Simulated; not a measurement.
## Trial structures of RbCu₂Br₃

RbCu₂Br₃ was placed in 7 structures, taken from a database of computed structures, borrowed from other compounds or built from prototypes, and relaxed with PBEsol and then r2SCAN+rVV10 in a PAW code, symmetry kept. Energies are static, from a final single point; gaps are the least over its mesh and special points. Computed values for non-magnetic cells; some structures come from databases, others from prototypes and may be hypothetical.

```tsv
start	ends in	volume (Å³/atom)	energy, r2SCAN+rVV10 (meV/atom)	gap, r2SCAN+rVV10 (eV)	shaken (PBEsol)
database cell Cmcm (12 atoms)	Cmcm	27.10	0	2.13	returns (12 atoms)
NaPr2Se3 type (No. 71)	Immm	25.93	204	0.93	falls 181 meV
YB2Ru3 type (No. 191)	P6/mmm	24.92	279	0.12	falls 225 meV
MnCd2Te3 type (No. 156)	P3m1	28.55	193	0.57	falls 35 meV
CeAl2Cu3 type (No. 65)	Cmmm	30.16	278	1.03	falls 222 meV
SrCu2O3 type (No. 65)	Cmmm	29.39	188	0.90	falls 142 meV
LaAl2Cu3 type (No. 65)	Cmmm	30.16	278	1.03	falls 222 meV
```
Energies count from the lowest cell; the last column tells what a randomly displaced small cell does when relaxed without symmetry, which tests only the distortions that fit it.

Of the symmetric cells the lowest is the one started from database cell Cmcm (12 atoms), which ends in Cmcm (No. 63), 188 meV an atom below the next (SrCu2O3 type (No. 65)). Other structures, not tried here, could lie lower.

The start from CeAl2Cu3 type (No. 65) relaxes into the same structure as LaAl2Cu3 type (No. 65). The cells shaken are PBEsol's, whose volumes can differ from those tabled by ten per cent. The falls are PBEsol's, in meV an atom on the shaken cell's own mesh; a cell that falls isn't a minimum, and its place in the table may change once it distorts.

The cells in order of energy (the first three):
- database cell Cmcm (12 atoms): Cmcm, 27.10 Å³ an atom. Around Rb lie 8 Br at 3.44–3.63 Å; around Cu lie 4 Br at 2.41–2.56 Å; around Br lie 2 Cu at 2.41 Å and 3 Rb at 3.44–3.63 Å; around Br lie 4 Cu at 2.56 Å and 2 Rb at 3.53 Å.
- SrCu2O3 type (No. 65): Cmmm, 29.39 Å³ an atom. Around Rb lie 8 Br at 3.37–3.52 Å; around Cu lie 4 Br at 2.35–2.77 Å; around Br lie 3 Cu at 2.35–2.77 Å and 2 Rb at 3.37 Å; around Br lie 2 Cu at 2.40 Å and 4 Rb at 3.52 Å.
- MnCd2Te3 type (No. 156): P3m1, 28.55 Å³ an atom. Around Rb lie 4 Br at 3.15–3.28 Å; around Cu lie 4 Br at 2.42–2.49 Å; around Cu lie 4 Br at 2.42–2.48 Å; around Br lie 4 Cu at 2.42–2.48 Å; around Br lie 1 Cu at 2.42 Å and 3 Rb at 3.15 Å; around Br lie 3 Cu at 2.49 Å and 1 Rb at 3.28 Å.

The lowest symmetric cell:
```xyz
12
Lattice="5.0252 -6.2276 0.0000 5.0252 6.2276 0.0000 0.0000 0.0000 5.1952" Properties=species:S:1:pos:R:3 pbc="T T T"
Rb    5.0252    2.4509    3.8964
Rb    5.0252   -2.4509    1.2988
Cu    1.7155    0.0000    0.0000
Cu    1.7155    0.0000    2.5976
Cu    8.3350    0.0000    2.5976
Cu    8.3350    0.0000    0.0000
Br    2.9255   -1.6295    3.8964
Br    5.0252   -4.8407    3.8964
Br    7.1250    1.6295    1.2988
Br    7.1250   -1.6295    3.8964
Br    5.0252    4.8407    1.2988
Br    2.9255    1.6295    1.2988
```

The runs are scalar-relativistic, without spin-orbit coupling.

Wall-clock times with 6 to 12 atoms in the input: r2SCAN+rVV10 single point (7 runs), 7.3 to 72 s each on 2 threads, plus one NVIDIA H100 GPU for one of the runs; r2SCAN+rVV10 relaxation (7 runs), 19 s to 4.8 min each on 2 threads, plus one NVIDIA H100 GPU for one of the runs; PBEsol relaxation (14 runs), 8.8 s to 17 min each on 2 threads, plus one NVIDIA H100 GPU for 2 of the runs. They ran on 2 threads of various AMD EPYC and Arm Neoverse processors, plus one NVIDIA H100 GPU for 4 of the runs. Launch command of the longest: `dft run input.yaml --threads 2 --pin off --max-ram 2211MiB --backend cpu --events-out ev --progress --plain --runs-dir out`. Each time covers all that its run computed. The hosts were shared with other jobs. The program was a development build.
